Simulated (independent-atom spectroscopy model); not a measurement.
## Ba₃NiSbRuO₉: ion backscattering

Material: Ba₃NiSbRuO₉, density 6.376 g/cm³ (from a DFT-relaxed cell). Simulated ion backscattering from a thin film (Rutherford cross sections with L'Ecuyer screening, mean atomic weights, no energy loss or resonances); ideal resolution, and atoms about as light as the ion give no peak.

Conditions: 2.3 MeV ⁴He ions, scattering angle 120°.

```tsv
energy (keV)	assignment	relative intensity	kinematic factor	cross section (b/sr)
1066	O	5.7	0.4635	0.104
1874	Ni	8.3	0.8147	1.35
2042	Ru	20.6	0.8879	3.34
2084	Sb	27.7	0.9061	4.49
2107	Ba	100.0	0.9162	5.41
```

**Question.** How do the shares of the listed intensity compare with the atomic fractions?

**Answer.** Ba: 61.6 % of the intensity, 20.0 % of the atoms; Sb: 17.0 % of the intensity, 6.7 % of the atoms; Ru: 12.7 % of the intensity, 6.7 % of the atoms; Ni: 5.1 % of the intensity, 6.7 % of the atoms; O: 3.5 % of the intensity, 60.0 % of the atoms. The Rutherford cross section grows roughly as Z².
